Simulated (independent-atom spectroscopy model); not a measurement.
X-ray fluorescence of Ti₂AlC

Material: Ti₂AlC, density 4.04 g/cm³ (from a DFT-relaxed cell). Calculated with the Sherman equation for a thick sample under monochromatic light: primary fluorescence only, ideal detector. Only a fixed set of main lines is modelled (Kα, Kβ; from Sc Lℓ, Lη, Lα, Lβ1-4,6,15, Lγ1-3; from Gd Mα and Mβ, which are rough), and Siegbahn partners within 80 eV are merged at their weighted mean. Lines under 1 keV or 0.3 % are left out.

Input settings:

```yaml
task: "xrf"
elements: ["Ti", "Al", "C"]
counts: [2, 1, 1]
density: 4.04   # g/cm^3
photon_energy: 15.0   # keV
incidence_angle: 90   # deg
take_off_angle: 30   # deg
```

Conditions: 15 keV photons, incidence 90°, take-off 30° from the surface.

| energy (keV) | assignment | relative intensity | depth (μm) |
| --- | --- | --- | --- |
| 4.509 | Ti Kα1,2 | 100.0 | 8.5 |
| 4.932 | Ti Kβ1,3 | 16.2 | 11 |

The depth is the 1/e sampling depth of each line in this geometry.

No peak is listed for Al, C: its lines are not excited, lie outside the range or fall under the cut.
